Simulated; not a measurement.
An elastic tensor (GPa, Voigt order, standard axes) from PBEsol (plane waves, PAW):

```
468  209  209  0.0  0.0  0.0
209  468  209  0.0  0.0  0.0
209  209  468  0.0  0.0  0.0
0.0  0.0  0.0  210  0.0  0.0
0.0  0.0  0.0  0.0  210  0.0
0.0  0.0  0.0  0.0  0.0  210
```

Pick the material that matches.
A) FeCo, CsCl type
B) Au, fcc (Cu type)
C) CdTe, zinc blende
D) Rh, fcc (Cu type)

D, Rh, fcc (Cu type)

Space group Fm-3m (fcc (Cu type)). Symmetry was held in the PBEsol relaxation. No spin polarisation was allowed. As this level gives no gap, shear constants depend on the k-mesh and smearing (Fermi–Dirac, 0.1 eV here). On the denser mesh and wider smearing of the elastic run this cell carries a stress of 0.4 GPa.

Potentials: the earlier of the program's two PAW sets. The files were generated under PBE; for other functionals the program regenerates the frozen cores, and for LDA and PBEsol the local potential too.
